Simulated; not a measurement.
CuNi3N:
```yaml
crystal:
  lattice:
    - [3.70091, 0.00000, 0.00000]
    - [0.00000, 3.70091, 0.00000]
    - [0.00000, 0.00000, 3.70091]
  atoms:
    - { symbol: Cu, position: [0.00000, 0.00000, 0.00000] }
    - { symbol: Ni, position: [0.00000, 0.50000, 0.50000] }
    - { symbol: Ni, position: [0.50000, 0.00000, 0.50000] }
    - { symbol: Ni, position: [0.50000, 0.50000, 0.00000] }
    - { symbol: N, position: [0.50000, 0.50000, 0.50000] }
```
The run is spin-polarised; directions of the spins, atom by atom: 0 ↑ ↑ ↑ ↑ (about 0.3 μB on each Ni and 0.14 μB on N).

Relaxed with r²SCAN. Special points in fractions of this cell's reciprocal vectors: Γ (0.000, 0.000, 0.000); X (0.000, 0.500, 0.000); M (0.500, 0.500, 0.000); R (0.500, 0.500, 0.500).

### Question
List the band energies nearest the Fermi level at these points for r²SCAN (plane waves, PAW).

### Answer
In eV from the Fermi level; about four levels below and three above (degenerate sets whole), none deeper than 8.9 eV; points with the same levels are listed once.

```json
[
 {"k": "Γ ↑", "below": "-0.63 -0.63 -0.63 -0.61", "above": "2.02 5.14 5.14 5.14"},
 {"k": "X ↑", "below": "-1.08 -0.85 -0.85 -0.63", "above": "2.34 3.19 6.57 6.57"},
 {"k": "M ↑", "below": "-0.85 -0.28 -0.28 -0.08", "above": "0.46 4.88 4.88"},
 {"k": "R ↑", "below": "-0.75 -0.75 -0.75 -0.69 -0.69", "above": "1.40 1.40 1.40"},
 {"k": "Γ ↓", "below": "-0.37 -0.37 -0.37 -0.11", "above": "2.26 5.20 5.20 5.20"},
 {"k": "X ↓", "below": "-0.48 -0.37 -0.24 -0.24", "above": "2.56 3.40 6.70 6.70"},
 {"k": "M ↓", "below": "-1.20 -1.12 -0.83 -0.69", "above": "0.27 0.27 0.50"},
 {"k": "R ↓", "below": "-0.49 -0.49 -0.33 -0.33 -0.33", "above": "1.80 1.80 1.80"}
]
```

Space group Pm-3m (anti-perovskite). The workflow started from a Materials Project entry (that database holds measured and hypothetical structures alike); the Crystallography Open Database copy checked does not list it. Its standing as an ambient phase is unchecked. Symmetry was held in the r²SCAN relaxation; whether a distortion lowers the energy is not shown. The final state is ferromagnetic, the only order run, not a proven ground state. Other orbital occupations within this spin state were not tried. No Hubbard U is applied.

Potentials: the later of the program's two PAW sets.
